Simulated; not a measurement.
Hf2CH2O2:
```xyz
7
Lattice="3.2883 0.0000 0.0000 -1.6441 2.8477 0.0000 0.0000 0.0000 40.0000" Properties=species:S:1:pos:R:3 pbc="T T F"
H      0.0000     1.8985    16.4643
O      0.0000     1.8985    17.4395
Hf     1.6441     0.9492    18.7890
C      0.0000     0.0000    20.0000
Hf     0.0000     1.8985    21.2110
O      1.6441     0.9492    22.5605
H      1.6441     0.9492    23.5357
```
The layer is periodic in x and y and isolated along z.

Relaxed with PBE. Special points in fractions of this cell's reciprocal vectors: Γ (0.000, 0.000, 0.000); M (0.500, 0.000, 0.000); K (0.333, 0.333, 0.000).

Task: List the band energies nearest the Fermi level at these points for DFT-PBE with spin–orbit coupling with PAW potentials.

Result: In eV from the Fermi level; about four levels below and three above (degenerate sets whole), none deeper than 8.9 eV; … stands for higher levels left out; points with the same levels are listed once.

| k | below | above |
|---|---|---|
| Γ | -0.28 -0.28 -0.14 -0.14 | 0.30 0.30 0.30 0.30 |
| M | -3.07 -3.07 -2.31 -2.31 | … |
| K | -4.44 -4.44 -3.57 -3.57 | 0.93 0.93 1.16 1.16 |

Space group P-3m1 (M2XT2 MXene (fcc sites)-type). The layer was typed in or built on a layer type; whether it exists free-standing was not checked. The cell was relaxed with PBE under the symmetry of its start; whether a distortion lowers the energy is not shown. The run is not spin-polarised.

Potentials: the later of the program's two PAW sets.
